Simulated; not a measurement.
With DFT-PBEsol with PAW potentials, WC in the rock salt structure (Fm-3m) relaxes to a = 4.345 Å. C has 6 nearest neighbours from 2.17 Å (octahedral). Its formation energy from the elements is 213 meV/atom, with no fitted shifts.

Electronic character: metallic (no gap). Gap from PBEsol with spin–orbit coupling: none (metallic).

An equation-of-state fit gives a bulk modulus of 390 GPa. The relaxed-ion elastic constants in GPa are C11 = 807, C12 = 181, C44 = 123. The elastic constants imply a Debye temperature near 517 K. The highest mode at Γ lies at 416 cm^-1.

The first step of the workflow began from a Materials Project structure, measured or hypothetical; the Crystallography Open Database copy checked does not list it. It is not the phase usual at ambient conditions (space group No. 187). The cell was relaxed with PBEsol under the symmetry of its start; of distortions, only those at the zone centre were tested. The run is not spin-polarised. Its formation energy is positive at this level, so the cell may be metastable or incomplete. As this level gives no gap, shear constants depend on the k-mesh and smearing (Fermi–Dirac, 0.1 eV here). As this level gives no gap, phonon frequencies hold no LO–TO term and depend on the k-mesh and smearing (Fermi–Dirac, 0.1 eV here). The references are the lowest solids computed at this level, not always the standard phases. Spin–orbit coupling is left out wherever it is not named.

Potentials: the later of the program's two PAW sets.
